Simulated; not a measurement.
Formation energies at 0 K from PBEsol in a plane-wave PAW code, against the elements in the same set-up, with no fitted corrections:

```json
[
 {"phase": "WN, NiAs type", "ΔH_f (eV/atom)": "-0.384"},
 {"phase": "W3N4, Pm-3m (N on 1b, N on 3d, W on 3c)", "ΔH_f (eV/atom)": "-0.228"}
]
```

Problem. Is W2N, P4/mmm (W on 1a, W on 1d, N on 1c) stable against these phases and the elements? Estimate its formation energy too.

Solution. Its ΔH_f is -0.141 eV/atom. The lowest competing mixture is 0.67 WN + 0.33 W (fractions of atoms) at -0.256 eV/atom, so it lies 116 meV/atom above it and would decompose. The full set behind this holds at least three quarters of the ordered compounds of these elements in the selection from the Crystallography Open Database that was checked; others could change the result.

Constructed cells (a structure type filled with these elements, in neither database checked): W2N, P4/mmm (W on 1a, W on 1d, N on 1c). Typed or built starts, not in the databases checked: WN, NiAs type. Standing as an ambient phase not checked: W3N4, Pm-3m (N on 1b, N on 3d, W on 3c). Began spin-polarised and lost the moments: WN, NiAs type. Unstable at this level: W3N4, Pm-3m (N on 1b, N on 3d, W on 3c). All cells were relaxed under the symmetry of their starts (and spin orders); stability against distortions was not tested throughout. Rows with no word on spin ran without spin polarisation. Spin–orbit coupling is left out wherever it is not named.

Potentials: the later of the program's two PAW sets.

Formation energies count from the lowest solids of the elements computed at the same level, not from gases.
